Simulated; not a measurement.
A run. Input:

Input:
```yaml
crystal:
  lattice:
    - [3.55953, -2.32998, 0.0]
    - [3.55953, 2.32998, 0.0]
    - [0.0, 0.0, 9.7956]
  atoms:
    - { symbol: I, position: [0.84515, 0.15485, 0.1175] }
    - { symbol: I, position: [0.15485, 0.84515, 0.8825] }
    - { symbol: I, position: [0.34515, 0.65485, 0.3825] }
    - { symbol: I, position: [0.65485, 0.34515, 0.6175] }
kpoints:
  mp_grid: { grid: [6, 6, 3] }
basis: { xc_grid: 2 }
hamiltonian:
  xc: pbe
  dispersion: d3bj
  pseudopotentials: { kind: paw }
scf:
  occupations: { method: gaussian, width: 0.05 }
relax:
  f_tol: 0.02
  max_steps: 150
  cell: {}
output: { eigenvalues: true }
```

Output (shortened):

```
Pseudopotential: I, paw, valence charge 17
Functional definition: PBE
Crystal: 4 atoms, lattice volume = 162.482 Å³
Basis set: ecut = 420 eV, 3161 PW (Γ), exchange–correlation on 60×60×144 points (8 copies of the dense FFT grid, shifted against one another)
Bands: 41, of which v1, the nominal top of the filled ones, is band 34 counted from 1 (33 counted from 0)
Symmetry: 8 space group operations
Space group: Cmce (ITA 64), of the structure as read, at distance tolerance 5.5e-5 Å
k-points: 26 of 108
SCF 1 converged in 6 iterations: F = -30052.714712 eV  dr2 = 6.87e-8
relax step   1: F+E_penalty+E_count = -30052.71471213 eV  Δ(F+E_penalty+E_count) = +0.000e0 eV  max|allowed force component| = 5.119e-1 eV/Å  Δτ_max = 0.0000 Å  P = +0.348 GPa  Ω = 162.482 Å³  (6 SCF iters, dr2 threshold 1.00e-7 eV, accepted)
Crystal: 4 atoms, lattice volume = 157.314 Å³
Basis set: ecut = 420 eV, 3077 PW (Γ), exchange–correlation on 60×60×144 points (8 copies of the dense FFT grid, shifted against one another)
SCF 2 converged in 6 iterations: F = -30052.773354 eV  dr2 = 8.83e-8
relax step   2: F+E_penalty+E_count = -30052.77335356 eV  Δ(F+E_penalty+E_count) = -5.864e-2 eV  max|allowed force component| = 1.589e-1 eV/Å  Δτ_max = 0.0754 Å  P = +0.610 GPa  Ω = 157.314 Å³  energy of the carried Pulay correction = +5.647e-4 eV  (6 SCF …
Crystal: 4 atoms, lattice volume = 158.887 Å³
Basis set: ecut = 420 eV, 3119 PW (Γ), exchange–correlation on 60×60×144 points (8 copies of the dense FFT grid, shifted against one another)
SCF 3 converged in 5 iterations: F = -30052.793996 eV  dr2 = 2.59e-7
relax step   3: F+E_penalty+E_count = -30052.79399598 eV  Δ(F+E_penalty+E_count) = -2.064e-2 eV  max|allowed force component| = 7.778e-2 eV/Å  Δτ_max = 0.0746 Å  P = -0.367 GPa  Ω = 158.887 Å³  energy of the carried Pulay correction = +3.908e-4 eV  (5 SCF …
Crystal: 4 atoms, lattice volume = 158.267 Å³
Basis set: ecut = 420 eV, 3103 PW (Γ), exchange–correlation on 60×60×144 points (8 copies of the dense FFT grid, shifted against one another)
SCF 4 converged in 4 iterations: F = -30052.799777 eV  dr2 = 2.74e-7
relax step   4: F+E_penalty+E_count = -30052.79977691 eV  Δ(F+E_penalty+E_count) = -5.781e-3 eV  max|allowed force component| = 6.761e-3 eV/Å  Δτ_max = 0.0092 Å  P = +0.032 GPa  Ω = 158.267 Å³  energy of the carried Pulay correction = +4.592e-4 eV  (4 SCF …
Crystal: 4 atoms, lattice volume = 158.806 Å³
Basis set: ecut = 420 eV, 3107 PW (Γ), exchange–correlation on 60×60×144 points (8 copies of the dense FFT grid, shifted against one another)
SCF 5 converged in 5 iterations: F = -30052.800129 eV  dr2 = 2.08e-9
relax step   5: F+E_penalty+E_count = -30052.80012940 eV  Δ(F+E_penalty+E_count) = -3.525e-4 eV  max|allowed force component| = 5.204e-4 eV/Å  Δτ_max = 0.0028 Å  P = +0.025 GPa  Ω = 158.806 Å³  energy of the carried Pulay correction = +3.998e-4 eV  (5 SCF …
Crystal: 4 atoms, lattice volume = 159.330 Å³
Basis set: ecut = 420 eV, 3127 PW (Γ), exchange–correlation on 60×60×144 points (8 copies of the dense FFT grid, shifted against one another)
SCF 6 converged in 5 iterations: F = -30052.800370 eV  dr2 = 2.11e-9
relax step   6: F+E_penalty+E_count = -30052.80036960 eV  Δ(F+E_penalty+E_count) = -2.402e-4 eV  max|allowed force component| = 5.442e-4 eV/Å  Δτ_max = 0.0014 Å  P = +0.001 GPa  Ω = 159.330 Å³  energy of the carried Pulay correction = +3.422e-4 eV  (5 SCF …
Crystal: 4 atoms, lattice volume = 159.121 Å³
SCF 7 converged in 5 iterations: F = -30052.800561 eV  dr2 = 2.06e-9
relax step   7: F+E_penalty+E_count = -30052.80056054 eV  Δ(F+E_penalty+E_count) = -1.909e-4 eV  max|allowed force component| = 4.945e-4 eV/Å  Δτ_max = 0.0024 Å  P = +0.000 GPa  Ω = 159.121 Å³  energy of the carried Pulay correction = +3.652e-4 eV  (5 SCF …
Crystal: 4 atoms, lattice volume = 159.121 Å³
SCF 8 converged in 6 iterations: F = -30052.800061 eV  dr2 = 2.30e-11
relax step   8: F+E_penalty+E_count = -30052.80006057 eV  Δ(F+E_penalty+E_count) = +5.000e-4 eV  max|allowed force component| = 4.585e-4 eV/Å  Δτ_max = 0.0000 Å  P = +0.000 GPa  Ω = 159.121 Å³  stress off target by 6.93e-3 GPa  SCF on the basis re-selected at …
SCF converged after 6 iterations
Free energy (F): -30052.800061 eV
Harris-Foulkes:  -30052.800061 eV  (|F-HF|=7.64e-11)
Internal energy: -30052.800061 eV  (E = F + TS)
E sigma→0 (E₀):  -30052.800061 eV
Fermi energy:    6.197919 eV
--- Per-component energies (eV) ---
  E_band       = -1539.066965
  E_kinetic    = 754.241487
  E_local      = -7857.416922  (includes V_loc(G=0)·N_el)
  E_nonlocal   = -368.247655
  E_hartree    = 4049.729257
  E_xc         = -511.682005
  E_vxc        = -513.328883  (∫ρ·V_xc dr)
  E_paw        = -19257.907054  (= ΣΔE_a)
  E_vpaw       = -1653.773729  (= ΣTr[D̂ρ^β])
  E_aug_tail   = -0.000024  (compensation charges beyond the density's cutoff)
  E_ewald      = -6860.210801
  E_disp       = -1.306345  (pairwise vdW)
  E_smearing   =  0.000000  (= −TS)
  E_closure    =  0.000000  (closes the sum)
  Σ components = -30052.800061   (vs F -30052.800061, Δ=0.00e0)
--- Forces (eV/Å), atoms counted from 1 ---
  atom   1  I      0.00000000     0.00045853    -0.00030973
  atom   2  I      0.00000000    -0.00045853     0.00030973
  atom   3  I      0.00000000     0.00045853     0.00030973
  atom   4  I      0.00000000    -0.00045853    -0.00030973
  max |Σ_I F_I| component: 1.73e-18 eV/Å
--- Stress (GPa, compression-positive) ---
       -0.000158       0.000000       0.000000
        0.000000      -0.006640       0.000000
        0.000000       0.000000       0.006931
  P = ⅓ Tr σ = 0.0000 GPa (0.000 kbar)
--- Band table (eV; the first three rows and the last of 26) ---
  k-point 0: bands = ["-39.2350", "-39.2264", "-39.1687", "-39.1608", "-39.1543", "-39.1477", "-39.1362", "-39.1307", "-39.0664", "-39.0655", "-39.0487", "-39.0478", "-38.8279", "-38.8272", "-38.8266", "-38.8259", "-38.8235", "-38.8214", "-38.8200", …
  k-point 1: bands = ["-39.2330", "-39.2288", "-39.1664", "-39.1624", "-39.1531", "-39.1500", "-39.1344", "-39.1318", "-39.0662", "-39.0658", "-39.0484", "-39.0480", "-38.8278", "-38.8275", "-38.8264", "-38.8260", "-38.8232", "-38.8223", "-38.8191", …
  k-point 2: bands = ["-39.2343", "-39.2269", "-39.1683", "-39.1614", "-39.1538", "-39.1482", "-39.1359", "-39.1311", "-39.0663", "-39.0656", "-39.0486", "-39.0478", "-38.8279", "-38.8273", "-38.8265", "-38.8259", "-38.8232", "-38.8213", "-38.8199", …
  k-point 25: bands = ["-39.2330", "-39.2287", "-39.1663", "-39.1624", "-39.1531", "-39.1500", "-39.1344", "-39.1317", "-39.0663", "-39.0657", "-39.0484", "-39.0478", "-38.8274", "-38.8271", "-38.8261", "-38.8259", "-38.8230", "-38.8221", "-38.8190", …
--- Relaxed structure (7 steps of the walk, 7 accepted, 1 SCFs on fresh bases) ---
  F+E_penalty+E_count = -30052.80006057 eV   max|allowed force component| = 4.585e-4 eV/Å   (the final SCF, on the basis selected at the relaxed cell)
  cell:  # Å, volume = 159.1205 Å³
    - [3.670274617991158, -2.2491681133875407, 0.0]
    - [3.670274617991158, 2.2491681133875407, 0.0]
    - [0.0, 0.0, 9.637750279858926]
  atoms:
    - { symbol: I, position: [0.829207006316943, 0.17079299368305706, 0.12241828947783999] }
    - { symbol: I, position: [0.17079299368305706, 0.829207006316943, 0.8775817105221599] }
    - { symbol: I, position: [0.3292070063169431, 0.6707929936830571, 0.37758171052215994] }
    - { symbol: I, position: [0.6707929936830571, 0.3292070063169431, 0.62241828947784] }
```

Cost: about 100 core-seconds (a rough figure) on shared cores.

Symmetry was held in the PBE+D3(BJ) relaxation. Spin–orbit coupling is left out wherever it is not named.

Potentials: the later of the program's two PAW sets.

The program is a plane-wave DFT code.
